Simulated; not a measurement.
Consider the following.

Be5Au:
```
CELL_PARAMETERS angstrom
      0.00000     3.05645     3.05645
      3.05645     0.00000     3.05645
      3.05645     3.05645     0.00000
ATOMIC_POSITIONS crystal
  Be 0.37533 0.37533 0.87400
  Be 0.37533 0.87400 0.37533
  Be 0.87400 0.37533 0.37533
  Be 0.37533 0.37533 0.37533
  Au 0.00000 0.00000 0.00000
  Be 0.75000 0.75000 0.75000
```

This is the PBE-relaxed structure.

Problem. All from PBE (plane waves, PAW), unless another level is named. Predict the density of states at the Fermi level.

Solution. 0.17 states/eV per atom (mean over ±0.08 eV).

Problem. And the formation energy from the elements (no fitted shifts)?

Solution. -0.092 eV/atom.

Space group F-43m. The workflow started from an entry of the Crystallography Open Database (COD). Its standing as an ambient phase is unchecked. Symmetry was held in the PBE relaxation; whether a distortion lowers the energy is not shown. The references are the lowest solids computed at this level, not always the standard phases. Spin–orbit coupling is left out wherever it is not named.

Potentials: the later of the program's two PAW sets.
